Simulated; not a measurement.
A relaxation computed with an electronic-structure code, from input to last step.

```yaml
crystal:
  lattice:
    - [4.7056688659, 0.0, 0.0]
    - [-2.3528344329, 4.0752287796, 0.0]
    - [0.0, 0.0, 3.7150021097]
  atoms:
    - { symbol: K, position: [0.0, 0.0, 0.0] }
    - { symbol: Ag, position: [0.3333333333, 0.6666666667, 0.5] }
    - { symbol: Ag, position: [0.6666666667, 0.3333333333, 0.5] }
basis:
  ecutwfc: 420
kpoints:
  mp_grid: { grid: [6, 6, 6] }
hamiltonian:
  xc: pbe
scf:
  occupations: { method: gaussian, width: 0.1 }
  lower_state_search: "off"
output:
  forces: true
  stress: true
  eigenvalues: true
relax:
  adjacent_minimum: "off"
  f_tol: 0.04
  max_steps: 70
  cell: { stress_tol: 0.4 }
```

```bash
dft run input.yaml --threads 1 --pin off --max-ram 2560MiB --backend cpu --events-out ev --progress --plain --runs-dir out
```

Method: DFT PBE, scalar-relativistic, plane waves, PAW.

Of 9 frames 9 are shown, positions in Å and forces in eV/Å; the SCF threshold varies from step to step. Steps run on the plane waves of an earlier cell, with a Pulay correction in the pressure. The basis is chosen afresh for the last frame, the zero of the energies, and at times for earlier ones too; energy and pressure step there, also at an unchanged geometry. Here that happened at step 6 (-8 meV/atom, 0.5 GPa); the frames before carry an error of that size.

```xyz
3
Lattice="4.7057 0.0000 0.0000 -2.3528 4.0752 0.0000 0.0000 0.0000 3.7150" Properties=species:S:1:pos:R:3:forces:R:3 pbc="T T T" step=1 free_energy_over_end_meV_per_atom=115.82 pressure_GPa=6.89
K     0.0000    0.0000    0.0000    0.0000    0.0000    0.0000
Ag    0.0000    2.7168    1.8575    0.0000    0.0000    0.0000
Ag    2.3528    1.3584    1.8575    0.0000    0.0000    0.0000
3
Lattice="4.9271 0.0000 0.0000 -2.4635 4.2670 0.0000 0.0000 0.0000 3.8957" Properties=species:S:1:pos:R:3:forces:R:3 pbc="T T T" step=2 free_energy_over_end_meV_per_atom=35.18 pressure_GPa=1.18
K     0.0000    0.0000    0.0000    0.0000    0.0000    0.0000
Ag    0.0000    2.8446    1.9478    0.0000    0.0000    0.0000
Ag    2.4635    1.4223    1.9478    0.0000    0.0000    0.0000
3
Lattice="4.9494 0.0000 0.0000 -2.4747 4.2863 0.0000 0.0000 0.0000 4.0352" Properties=species:S:1:pos:R:3:forces:R:3 pbc="T T T" step=3 free_energy_over_end_meV_per_atom=25.18 pressure_GPa=0.30
K     0.0000    0.0000    0.0000    0.0000    0.0000    0.0000
Ag    0.0000    2.8576    2.0176    0.0000    0.0000    0.0000
Ag    2.4747    1.4288    2.0176    0.0000    0.0000    0.0000
3
Lattice="4.9330 0.0000 0.0000 -2.4665 4.2721 0.0000 0.0000 0.0000 4.2170" Properties=species:S:1:pos:R:3:forces:R:3 pbc="T T T" step=4 free_energy_over_end_meV_per_atom=17.45 pressure_GPa=-0.29
K     0.0000    0.0000    0.0000    0.0000    0.0000    0.0000
Ag    0.0000    2.8481    2.1085    0.0000    0.0000    0.0000
Ag    2.4665    1.4240    2.1085    0.0000    0.0000    0.0000
3
Lattice="4.8269 0.0000 0.0000 -2.4134 4.1802 0.0000 0.0000 0.0000 4.3762" Properties=species:S:1:pos:R:3:forces:R:3 pbc="T T T" step=5 free_energy_over_end_meV_per_atom=14.40 pressure_GPa=0.14
K     0.0000    0.0000    0.0000    0.0000    0.0000    0.0000
Ag    0.0000    2.7868    2.1881    0.0000    0.0000    0.0000
Ag    2.4134    1.3934    2.1881    0.0000    0.0000    0.0000
3
Lattice="4.8269 0.0000 0.0000 -2.4134 4.1802 0.0000 0.0000 0.0000 4.3762" Properties=species:S:1:pos:R:3:forces:R:3 pbc="T T T" step=6 free_energy_over_end_meV_per_atom=6.84 pressure_GPa=0.64
K     0.0000    0.0000    0.0000    0.0000    0.0000    0.0000
Ag    0.0000    2.7868    2.1881    0.0000    0.0000    0.0000
Ag    2.4134    1.3934    2.1881    0.0000    0.0000    0.0000
3
Lattice="4.8352 0.0000 0.0000 -2.4176 4.1874 0.0000 0.0000 0.0000 4.4982" Properties=species:S:1:pos:R:3:forces:R:3 pbc="T T T" step=7 free_energy_over_end_meV_per_atom=2.59 pressure_GPa=0.14
K     0.0000    0.0000    0.0000    0.0000    0.0000    0.0000
Ag    0.0000    2.7916    2.2491    0.0000    0.0000    0.0000
Ag    2.4176    1.3958    2.2491    0.0000    0.0000    0.0000
3
Lattice="4.7976 0.0000 0.0000 -2.3988 4.1548 0.0000 0.0000 0.0000 4.6810" Properties=species:S:1:pos:R:3:forces:R:3 pbc="T T T" step=8 free_energy_over_end_meV_per_atom=0.21 pressure_GPa=0.05
K     0.0000    0.0000    0.0000    0.0000    0.0000    0.0000
Ag    0.0000    2.7699    2.3405    0.0000    0.0000    0.0000
Ag    2.3988    1.3849    2.3405    0.0000    0.0000    0.0000
3
Lattice="4.7976 0.0000 0.0000 -2.3988 4.1548 0.0000 0.0000 0.0000 4.6810" Properties=species:S:1:pos:R:3:forces:R:3 pbc="T T T" step=9 free_energy_over_end_meV_per_atom=0.00 pressure_GPa=0.04
K     0.0000    0.0000    0.0000    0.0000    0.0000    0.0000
Ag    0.0000    2.7699    2.3405    0.0000    0.0000    0.0000
Ag    2.3988    1.3849    2.3405    0.0000    0.0000    0.0000
```

The start puts this composition into another compound's structure type, which needn't suit it. At the end the space group is P6/mmm (tolerance 0.05 Å).

Time: 28 s on 1 thread of Arm Neoverse V2 (shared host), peak memory 0.38 GiB.

The k mesh is coarse.